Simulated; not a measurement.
101Ru nuclear quadrupole resonance in Ru

Cell: a structure deposited in the COD, whose atoms a relaxation with PBE at fixed cell left in place.

```xyz
2
Lattice="2.7058 0.0000 0.0000 -1.3529 2.3433 0.0000 0.0000 0.0000 4.2819" Properties=species:S:1:pos:R:3 pbc="T T T"
Ru    0.0000    1.5622    1.0705
Ru    1.3529    0.7811    3.2114
```

Atoms are numbered from 1 in the order listed; like atoms form one site, named after its first atom.

All values are calculated (DFT, PBE, plane waves and PAW, scalar-relativistic, 420 eV cutoff, Γ-centred 20×20×11 k-points, Fermi–Dirac smearing 0.05 eV), not measured.

101Ru: I = 5/2, Q = 457.0 mb (year-2017 value). Static lattice, zero field.

Task: The simulated lines lie at 1.97, 3.95 MHz. What are |C_Q|, η and |V_zz| at Ru?

Result: For I = 5/2 and η = 0 the lines are 3|C_Q|/20 and twice that; η pulls their ratio below 2. Here |C_Q| = 13.2 MHz, η = 0.00 and |V_zz| = 1.19 × 10²¹ V/m². The calculation gives V_zz negative; the lines don't show the sign. The site has 12 Ru at 2.65–2.71 Å.

An axis of threefold or higher order runs through Ru, so V_zz lies along it and η is zero.

At this cell the principal stresses reach 5 GPa in size with PBE, which can matter for small gradients. The run finds no gap above 0.1 eV (a metal, or nearly one), so the gradients can move by 10 % or more with the k-mesh. Without spin–orbit coupling (the program notes it for Ru) the gradients can shift by some per cent, and by up to a factor of two, as the program warns. With these PAW files V_zz is typically within 2 to 3 % of all-electron values, but misses above 10 % occur on Ru.

The relaxation (1 step) took 4.8 s of wall time (4.8 s of CPU time) and 0.51 GiB at its peak, on 1 thread of Intel Xeon 6975P-C (Granite Rapids) (x86_64; 16 cores open to the job, memory cap 3.0 GiB, no GPU), a shared host with a load of 0.1 a core.
